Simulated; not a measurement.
Energy ranking of AlNi4 structures

Computed with DFT PBE, scalar-relativistic, plane waves, PAW. All cells share a 420 eV cutoff and Γ-centred k meshes spaced at most about 0.3 Å⁻¹ (about 0.25 or finer for metals, 2π included). Spin is collinear in cells that carry moments; the others ran without spin or lost their moments.

The zero of energy is the elements' standard structures at the same level; no fitted shifts are applied.

Temperature and zero-point effects are left out. Larger cells and other orderings weren't all tried, so the list isn't exhaustive. The k mesh leaves some 4 meV/atom of noise in the energy of each metallic cell. Another magnetic order may lie lower.

Invented guesses were relaxed alike, and ends that match in structure, energy and magnetic state were merged. ΔE counts from the first row. Coordination counts all near atoms (those within 1.25 times the shortest distance at each site; a plus sign parts nearer from farther groups). The ends were matched against large subsets of the Crystallography Open Database and the Materials Project, so a missing match doesn't prove that a structure is unreported.

```csv
#,reached from,type and space group,atoms,Å³/atom,coordination,ΔE (meV/atom),gap on mesh (eV),moments,in databases
1,Al and Ni ordered on bcc sites,I4/mmm (No. 139),5,11.3,"Al 8+6, Ni 14",0,0.00,none,no match
2,Al and Ni ordered on hcp sites,P-6m2 (No. 187),10,11.5,"Al 12, Ni 12",117,0.00,"parallel, 0.6 μB",no match
3,Al and Ni ordered on hcp sites,P6_3/mmc (No. 194),10,11.5,"Al 12, Ni 12",117,0.00,"parallel, 0.6 μB",no match
```

The lowest: Space group I4/mmm (No. 139), tetragonal, a = 2.907 Å, c = 13.427 Å. Al is surrounded by 8 Ni at 2.47 Å, 2 Ni at 2.73 Å and 4 Al at 2.91 Å; around Ni on its first site lie 8 Ni at 2.41–2.47 Å, 1 Ni at 2.61 Å, 1 Al at 2.73 Å and 4 Ni at 2.91 Å; Ni on its second site is surrounded by 6 Ni at 2.47–2.74 Å, 4 Al at 2.47 Å and 4 Ni at 2.91 Å. Its energy over the elements is −0.22 eV/atom. It lies below the elements, which doesn't yet make it stable against other compounds or structures. An observed structure of this formula, if there is one, may be missing.

```
Al Ni
1.0
    -1.45369    1.45369    6.71330
     1.45369   -1.45369    6.71330
     1.45369    1.45369   -6.71330
Al Ni
1 4
Direct
  0.50000 0.50000 0.00000
  0.70341 0.70341 0.00000
  0.29659 0.29659 0.00000
  0.89801 0.89801 0.00000
  0.10199 0.10199 0.00000
```

The second: Space group P-6m2 (No. 187), hexagonal, a = 2.596 Å, c = 19.744 Å. Al has 6 Ni at 2.44–2.45 Å and 6 Al at 2.60 Å; Ni on a site of symmetry 3m has 3 Al at 2.45 Å and 9 Ni at 2.51–2.60 Å; Ni on a second site of symmetry 3m is surrounded by 3 Al at 2.44 Å and 9 Ni at 2.51–2.60 Å; Ni on a site of symmetry -6m2 is surrounded by 12 Ni at 2.48–2.60 Å; 2 more sites not described. Counting all near atoms, the first has Al 8+6, Ni 14 and the second has Al 12, Ni 12. Cells relaxed within their symmetry can be saddle points.

```
Al Ni
1.0
     2.59621    0.00000    0.00000
    -1.29810    2.24838    0.00000
     0.00000    0.00000   19.74426
Al Ni
2 8
Cartesian
  1.2981 0.7495 15.7978
  1.2981 0.7495 3.9465
  0.0000 1.4989 13.8629
  0.0000 1.4989 17.7282
  0.0000 1.4989 2.0161
  0.0000 1.4989 5.8813
  0.0000 1.4989 9.8721
  1.2981 0.7495 0.0000
  1.2981 0.7495 7.8981
  1.2981 0.7495 11.8461
```

Some types were kept out of the candidates beforehand, so the set may lack a known form.
